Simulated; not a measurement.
**CaPb₃ single point**

The input, for the program (plane waves, PAW):

```yaml
crystal:
  lattice:
    - [4.936731, 0.0, 0.0]
    - [0.0, 4.936731, 0.0]
    - [0.0, 0.0, 4.936731]
  atoms:
    - { symbol: Ca, position: [0.0, 0.0, 0.0] }
    - { symbol: Pb, position: [0.0, 0.5, 0.5] }
    - { symbol: Pb, position: [0.5, 0.0, 0.5] }
    - { symbol: Pb, position: [0.5, 0.5, 0.0] }
  symmetry: { tolerance: 0.0003 }
kpoints:
  mp_grid: { grid: [7, 7, 7], shift: [0, 0, 0] }
  band_path:
    path:
      - [0.0, 0.0, 0.0]
      - [0.0, 0.5, 0.0]
      - [0.5, 0.5, 0.0]
      - [0.0, 0.0, 0.0]
      - [0.5, 0.5, 0.5]
      - [0.0, 0.5, 0.0]
      - [0.5, 0.5, 0.5]
      - [0.5, 0.5, 0.0]
    npoints: 8
magnetization:
  spin_polarized: false
scf:
  occupations: { method: methfessel_paxton, width: 0.2725 }
  lower_state_search: "off"
  max_iter: 200
hamiltonian:
  pseudopotentials: { kind: paw }
  xc: r2scan
basis:
  ecutwfc: 500
  fft_grid_basis: typed
output:
  forces: true
  stress: true
  eigenvalues: true
  bader: true
  populations: true
  elf: true
  write_potential: true
  volumetric_format: npy
  dos:
    e_range: [-12, 8]
    de: 0.05
    projected: { site_lists: { Ca: [Ca], Pb: [Pb] } }
checkpoint:
  read: saved_state
```

The run starts from an earlier solution of this cell. 

Excerpt of what it printed:

```
SCF iter   1: F=—  Δρ=6.97e-4  dr2=8.10e-4  dr2_τ=2.47e-4
SCF iter   2: F=—  S|Δr|=    0.00e0  Δρ=4.08e-4  dr2=3.48e-4  dr2_τ=2.37e-5
SCF iter   3: F=—  S|Δr|=    0.00e0  Δρ=9.95e-5  dr2=2.96e-5  dr2_τ=6.75e-7
SCF iter   4: F=—  S|Δr|=    0.00e0  Δρ=2.95e-5  dr2=1.11e-6  dr2_τ=1.36e-7
SCF iter   5: F=—  S|Δr|=    0.00e0  Δρ=9.11e-6  dr2=2.00e-7  dr2_τ=5.33e-9
SCF iter   6: F=-37585.7869 eV  S|Δr|=    0.00e0  Δρ=2.08e-6  dr2=4.16e-9  dr2_τ=3.18e-10
Free energy (F): -37585.7869 eV
Harris-Foulkes:  -37585.7869 eV  (|F-HF|=1.23e-8)
Internal energy: -37585.7862 eV  (E = F + TS)
E sigma→0 (E₀):  -37585.7867 eV
Entropy (-TS):   -0.0007 eV (-0.176 meV/atom)
Fermi energy:    10.1404 eV
--- Stress (GPa, compression-positive) ---
       -0.4787       0.0000       0.0000
        0.0000      -0.4787       0.0000
        0.0000       0.0000      -0.4787
  P = ⅓ Tr σ = -0.4787 GPa (-4.787 kbar)
--- Löwdin populations: 4 sites ---
  site symbol       q [e]
     0     Ca      8.3287
     1     Pb     14.4316
     2     Pb     14.4316
     3     Pb     14.4316
  spilling = 0.0072 (of n_electrons = 52.0000)
```

Origin: a known structure type with other elements, at an estimated volume, so it need not be a known compound. Caveats: wide smearing.

Run time: the run behind this (4 atoms in its input) needed 31 s (wall time) on one thread (processor not recorded). The program was a development build.
